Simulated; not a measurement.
S:
```cif
data_S32
_chemical_formula_sum 'S32'
_space_group_name_H-M_alt 'P 1'
_space_group_IT_number 1
_cell_length_a 8.12239
_cell_length_b 13.09521
_cell_length_c 8.98848
_cell_angle_alpha 90.000
_cell_angle_beta 122.029
_cell_angle_gamma 90.000
loop_
_space_group_symop_operation_xyz
  'x, y, z'
loop_
_atom_site_label
_atom_site_type_symbol
_atom_site_fract_x
_atom_site_fract_y
_atom_site_fract_z
_atom_site_occupancy
S1 S 0.65051 0.65617 0.32179 1
S2 S 0.34949 0.34383 0.67821 1
S3 S 0.34949 0.65617 0.17821 1
S4 S 0.65051 0.34383 0.82179 1
S5 S 0.81616 0.41995 0.33592 1
S6 S 0.18384 0.58005 0.66408 1
S7 S 0.18384 0.41995 0.16408 1
S8 S 0.81616 0.58005 0.83592 1
S9 S 0.74636 0.55732 0.20420 1
S10 S 0.25364 0.44268 0.79580 1
S11 S 0.25364 0.55732 0.29580 1
S12 S 0.74636 0.44268 0.70420 1
S13 S 0.58589 0.32026 0.19736 1
S14 S 0.41411 0.67974 0.80264 1
S15 S 0.41411 0.32026 0.30264 1
S16 S 0.58589 0.67974 0.69736 1
S17 S 0.08198 0.20722 0.88548 1
S18 S 0.91802 0.79278 0.11452 1
S19 S 0.91802 0.20722 0.61452 1
S20 S 0.08198 0.79278 0.38548 1
S21 S 0.24843 0.97077 0.03293 1
S22 S 0.75157 0.02923 0.96707 1
S23 S 0.75157 0.97077 0.46707 1
S24 S 0.24843 0.02923 0.53293 1
S25 S 0.31375 0.10907 0.96594 1
S26 S 0.68625 0.89093 0.03406 1
S27 S 0.68625 0.10907 0.53406 1
S28 S 0.31375 0.89093 0.46594 1
S29 S 0.15040 0.87244 0.82273 1
S30 S 0.84960 0.12756 0.17727 1
S31 S 0.84960 0.87244 0.67727 1
S32 S 0.15040 0.12756 0.32273 1
```

Relaxed with PBE+D3(BJ) (plane waves, PAW). Indices refer to the conventional cell of P2/c, a = 8.122 Å, b = 13.095 Å, c = 8.988 Å, α = γ = 90.00°, β = 122.03°.

Simulate the powder diffraction pattern (Ag Kα, λ = 0.560885 Å; lines above 1 %) up to 2θ = 30°.

Simulated powder pattern, Ag Kα, λ = 0.560885 Å (kinematic, ideal powder, no thermal factors, no anomalous dispersion; the 30 strongest lines at most, above 1 %, up to 2θ = 30°):

```tsv
2θ (°)	d (Å)	I/Imax (%)	hkl
4.97	6.465	16	(-1 1 1)
5.27	6.095	19	(110)
7.57	4.249	46	(-1 1 2)
8.44	3.810	11	(002)
8.55	3.764	12	(-1 3 1)
8.73	3.687	56	(130)
8.79	3.658	100	(012)
9.00	3.576	99	(-2 1 2)
9.34	3.443	40	(200)
9.83	3.274	14	(040)
10.28	3.131	71	(-1 3 2)
10.56	3.047	49	(220)
10.72	3.001	23	(131)
10.74	2.996	13	(-1 4 1)
10.85	2.967	13	(-2 3 1)
11.33	2.841	10	(-2 1 3)
11.99	2.684	14	(-1 2 3)
12.55	2.566	15	(141)
12.56	2.563	13	(-3 1 1)
12.91	2.494	17	(-3 2 2)+(013)
13.10	2.459	24	(221)
13.16	2.448	13	(150)
16.48	1.957	21	(-1 5 3)
17.59	1.835	21	(-4 3 2)+(-4 2 1)
18.34	1.760	14	(-3 1 5)
18.54	1.741	15	(143)
18.71	1.725	17	(-2 2 5)
18.94	1.704	10	(171)
19.98	1.617	16	(153)
20.01	1.614	10	(223)
```

The workflow started from a Materials Project entry (that database holds measured and hypothetical structures alike); the Crystallography Open Database files this formula in space group No. 13, but the cells were not matched. It is not the phase usual at ambient conditions (space group No. 70). The cell was relaxed with PBE+D3(BJ) under the symmetry of its start; whether a distortion lowers the energy is not shown.

Potentials: the later of the program's two PAW sets.
